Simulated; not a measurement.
Li$_{2}$Se:
```
Li2Se
1.0
    0.00000     2.92446     2.92446
    2.92446     0.00000     2.92446
    2.92446     2.92446     0.00000
Li Se
2 1
Cartesian
  1.46223   1.46223   1.46223
  4.38670   4.38670   4.38670
  0.00000   0.00000   0.00000
```

Relaxed with LDA.

Question: Give the optical modes at the zone centre with their infrared and Raman activity from DFPT, the unnamed program at the LDA level (PAW).

Answer: Transverse frequencies, without the LO–TO term; a row sums one degenerate level.

| ω (cm⁻¹) | degeneracy | IR ((D/Å)²/amu) | Raman (Å⁴/amu) | activity | symmetry |
|---|---|---|---|---|---|
| 302 | 3 | 19.89 | 0 | IR | T1u |
| 364 | 3 | 0.00 | 27 | Raman | T2g |

Question: How high does the top mode go among those that the LO–TO term moves?

Answer: 393 cm⁻¹ for q along x.

Space group Fm-3m (anti-fluorite). The cell was relaxed with LDA under the symmetry of its start; phonons on a q-mesh show no instability.

Potentials: the later of the program's two PAW sets.
